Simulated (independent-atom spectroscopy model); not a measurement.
Ca₂As: microprobe k-ratios

Material: Ca₂As, density 3.088 g/cm³ (from a cell in the Crystallography Open Database). k-ratios are calculated against notional pure-element standards by Monte Carlo with 8000 tracks; absorption is included, secondary fluorescence is not, and H to Be give no line.

Beam 20 keV at normal incidence, take-off angle 52.5°.

| line | mass share (%) | k-ratio | k / mass fraction | escaping fraction | mean depth (nm) |
| --- | --- | --- | --- | --- | --- |
| Ca Kα | 51.7 | 0.515 | 1.00 | 0.89 | 850 |
| As Lα | 48.3 | 0.362 | 0.75 | 0.54 | 950 |

Run: 1.1 s of CPU time on 1 thread of Intel(R) Xeon(R) Processor @ 2.60GHz (shared host), peak memory 0.87 GiB. The time includes the standards where they had not yet been cached.
